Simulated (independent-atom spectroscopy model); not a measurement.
## Microprobe k-ratios of EuCo₂Si₂

Material: EuCo₂Si₂, density 7.044 g/cm³ (from a DFT-relaxed cell). Simulated microprobe data: single-scattering Monte Carlo (8000 tracks, Dirac elastic cross sections, Joy-Luo stopping), k-ratios against notional pure-element standards, absorption on the way out, no fluorescence or Coster-Kronig feeding. H to Be give no line.

Beam 20 keV at normal incidence, take-off angle 40°.

```tsv
line	mass share (%)	k-ratio	k / mass fraction	escaping fraction	mean depth (nm)
Eu Lα	46.6	0.422	0.91	0.94	330
Co Kα	36.1	0.369	1.02	0.96	320
Si Kα	17.2	0.0849	0.49	0.36	410
```

Run: 0.68 s of CPU time on 1 thread of Intel(R) Xeon(R) Processor @ 2.60GHz (shared host), peak memory 0.87 GiB. The time includes the standards where they had not yet been cached.
